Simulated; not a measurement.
The relaxed structure here is a generated cell of W2C: the first start was made by placing the elements on the sites of a structure type, and the end was not matched to a known phase here, so it may be hypothetical.

A relaxed structure of W2C. Space group Pnma (No. 62). The numbers are results of PBEsol (plane waves to 420 eV, PAW, scalar-relativistic), not measurements.

```cif
data_C4W8
_chemical_formula_sum 'C4 W8'
_space_group_name_H-M_alt 'P 1'
_space_group_IT_number 1
_cell_length_a 6.90901
_cell_length_b 2.77362
_cell_length_c 7.48149
_cell_angle_alpha 90.000
_cell_angle_beta 90.000
_cell_angle_gamma 90.000
loop_
_space_group_symop_operation_xyz
  'x, y, z'
loop_
_atom_site_label
_atom_site_type_symbol
_atom_site_fract_x
_atom_site_fract_y
_atom_site_fract_z
_atom_site_occupancy
C1 C 0.26357 0.25000 0.20144 1
C2 C 0.76357 0.25000 0.29856 1
C3 C 0.73643 0.75000 0.79856 1
C4 C 0.23643 0.75000 0.70144 1
W1 W 0.17907 0.25000 0.48385 1
W2 W 0.67907 0.25000 0.01615 1
W3 W 0.82093 0.75000 0.51615 1
W4 W 0.32093 0.75000 0.98385 1
W5 W 0.00494 0.25000 0.82118 1
W6 W 0.50494 0.25000 0.67882 1
W7 W 0.99506 0.75000 0.17882 1
W8 W 0.49506 0.75000 0.32118 1
```

- Volume per atom = 11.95 Å³
- Band gap = zero (metallic)
- Density of states at the Fermi level = about 0.62 states/eV/atom (0.05 eV Fermi–Dirac broadening, 6×13×5 k-mesh)
- Shortest distances = C–W 2.17 Å; W–W 2.68 Å; C–C 2.77 Å
- k-mesh = 6×13×5

Band energies at high-symmetry points (eV from the Fermi level; labels of this space group; no spin-orbit coupling), from −5 eV up to 2.3 eV:

| point | energies |
|---|---|
| Γ | -4.89 -4.86 -4.45 -3.74 -3.62 -3.56 -3.21 -3.16 -3.05 -2.74 -2.53 -2.49 -2.47 -2.33 -2.28 -2.06 -1.96 -1.72 -0.81 -0.67 -0.53 -0.46 -0.29 0.35 0.48 0.55 0.57 1.08 1.41 1.50 |
| X | -3.91 -3.91 -3.40 -3.40 -3.11 -3.11 -2.96 -2.96 -2.62 -2.62 -2.40 -2.40 -2.08 -2.08 -1.74 -1.74 -1.36 -1.36 -0.89 -0.89 -0.07 -0.07 0.66 0.66 1.98 1.98 |
| S | -3.53 -3.53 -3.53 -3.53 -2.37 -2.37 -2.37 -2.37 -2.04 -2.04 -2.04 -2.04 0.04 0.04 0.04 0.04 1.86 1.86 1.86 1.86 |
| Y | -4.83 -4.83 -4.38 -4.38 -4.10 -4.10 -3.21 -3.21 -3.10 -3.10 -2.39 -2.39 -1.96 -1.96 -1.91 -1.91 -0.56 -0.56 0.34 0.34 1.43 1.43 1.58 1.58 |
| Z | -4.78 -4.78 -3.77 -3.77 -3.64 -3.64 -3.42 -3.42 -3.20 -3.20 -2.87 -2.87 -2.15 -2.15 -1.98 -1.98 -1.94 -1.94 -0.99 -0.99 -0.44 -0.44 -0.03 -0.03 0.85 0.85 1.65 1.65 1.71 1.71 |
| U | -3.55 -3.55 -3.40 -3.40 -3.02 -3.02 -2.99 -2.99 -2.78 -2.78 -2.60 -2.60 -2.10 -2.10 -1.68 -1.68 -1.28 -1.28 -1.23 -1.23 0.30 0.30 0.54 0.54 2.10 2.10 |
| R | -3.55 -3.55 -3.55 -3.55 -2.11 -2.11 -2.11 -2.11 -1.75 -1.75 -1.75 -1.75 -0.56 -0.56 -0.56 -0.56 1.99 1.99 1.99 1.99 |
| T | -4.79 -4.79 -4.48 -4.48 -4.04 -4.04 -3.56 -3.56 -2.81 -2.81 -2.60 -2.60 -2.00 -2.00 -1.07 -1.07 -0.99 -0.99 -0.08 -0.08 1.45 1.45 2.09 2.09 |

No spin polarisation in the result.

The run could not lose the symmetry of its start, so the end can be a saddle point.
